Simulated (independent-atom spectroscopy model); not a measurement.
X-ray fluorescence of La₅Al₂Ru₃

Material: La₅Al₂Ru₃, density 7.039 g/cm³ (from a DFT-relaxed cell). Calculated with the Sherman equation for a thick sample under monochromatic light: primary fluorescence only, ideal detector. Only a fixed set of main lines is modelled (Kα, Kβ; from Sc Lℓ, Lη, Lα, Lβ1-4,6,15, Lγ1-3; from Gd Mα and Mβ, which are rough), and Siegbahn partners within 80 eV are merged at their weighted mean. Lines under 1 keV or 0.3 % are left out.

Conditions: 8.048 keV photons, incidence 45°, take-off 45° from the surface.

```csv
energy (keV),assignment,relative intensity,depth (μm)
2.558,"Ru Lα1,2",5.8,0.71
2.683,Ru Lβ1,2.5,0.78
2.755,"Ru Lβ3,4",0.83,0.82
2.836,"Ru Lβ2,15",0.39,0.86
4.121,La Lℓ,3.2,1.2
4.529,La Lη,1.4,1.4
4.649,"La Lα1,2",100.0,1.4
5.042,La Lβ1,61.5,1.6
5.062,La Lβ4,7.6,1.6
5.143,La Lβ3,11.9,1.6
5.212,La Lβ6,1.0,1.7
5.384,"La Lβ2,15",20.2,1.7
5.792,La Lγ1,8.7,1.4
6.069,"La Lγ2,3",3.5,1.3
```

The depth is the 1/e sampling depth of each line in this geometry.

No peak is listed for Al: its lines are not excited, lie outside the range or fall under the cut.
